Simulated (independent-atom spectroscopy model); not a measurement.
## Ion backscattering of NdHoZr₂O₇

Material: NdHoZr₂O₇, density 6.554 g/cm³ (from a DFT-relaxed cell). Simulated ion backscattering from a thin film (Rutherford cross sections with L'Ecuyer screening, mean atomic weights, no energy loss or resonances); ideal resolution, and atoms about as light as the ion give no peak.

Input settings:

```yaml
task: "rbs"
elements: ["Nd", "Ho", "Zr", "O"]
counts: [1, 1, 2, 7]
density: 6.554   # g/cm^3
ion: "H"
ion_energy: 0.2   # MeV
scattering_angle: 150   # deg
```

Conditions: 0.2 MeV ¹H ions, scattering angle 150°.

| energy (keV) | assignment | relative intensity | kinematic factor | cross section (b/sr) |
| --- | --- | --- | --- | --- |
| 158.1 | O | 10.6 | 0.7903 | 2.36 |
| 191.9 | Zr | 73.8 | 0.9596 | 57.5 |
| 194.9 | Nd | 81.0 | 0.9743 | 126 |
| 195.5 | Ho | 100.0 | 0.9775 | 156 |

Q: How do the shares of the listed intensity compare with the atomic fractions?

A: Ho: 37.7 % of the intensity, 9.1 % of the atoms; Nd: 30.5 % of the intensity, 9.1 % of the atoms; Zr: 27.8 % of the intensity, 18.2 % of the atoms; O: 4.0 % of the intensity, 63.6 % of the atoms. The Rutherford cross section grows roughly as Z².
